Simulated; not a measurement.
## Is this B3Pd stable against decomposition?

Method: DFT PBE, scalar-relativistic, plane waves, PAW. All cells share a 420 eV cutoff and Γ-centred k meshes spaced about 0.3 Å⁻¹ or finer (0.25 for metals, 2π included). No spin polarisation.

The zero of energy is the elements' standard structures at the same level; no fitted shifts are applied.

Temperature and zero-point effects are left out.

The competitors are the elements and 7 reference phases of this chemical system (from databases or known types: B2Pd5, B3Pd16, BPd2, BPd3, BPd4, BPd5, BPd6), relaxed at the same level; other known phases may be missing.

The candidate was reached from: random cell.

```
B Pd
1.0
     2.89065    0.00000    0.00000
    -1.44532    2.50338    0.00000
     0.00000    0.00000    4.68517
B Pd
3 1
Direct
  0.00000 0.00000 0.50000
  0.33333 0.66667 0.63283
  0.66667 0.33333 0.36717
  0.00000 0.00000 0.00000
```

The lowest competing mixture at this composition:

```json
{"phase": "B", "space group": "-", "source": "element", "share of atoms": "0.6250", "ΔE_f (eV/atom)": "0.000"}
{"phase": "BPd2", "space group": "Pnnm (No. 58)", "source": "COD", "share of atoms": "0.3750", "ΔE_f (eV/atom)": "-0.275"}
```

Q: What are the hull's energy here, the candidate's formation energy and its margin?

A: The hull lies at -0.103 eV/atom, the weighted sum of the last column. The candidate has 0.170 eV/atom, which is 0.27 eV/atom above it. The candidate matches no cell in the subsets of the Crystallography Open Database and the Materials Project at hand. The margin is far too high for a likely synthesis. It holds B–B nets (shortest 1.78 Å).
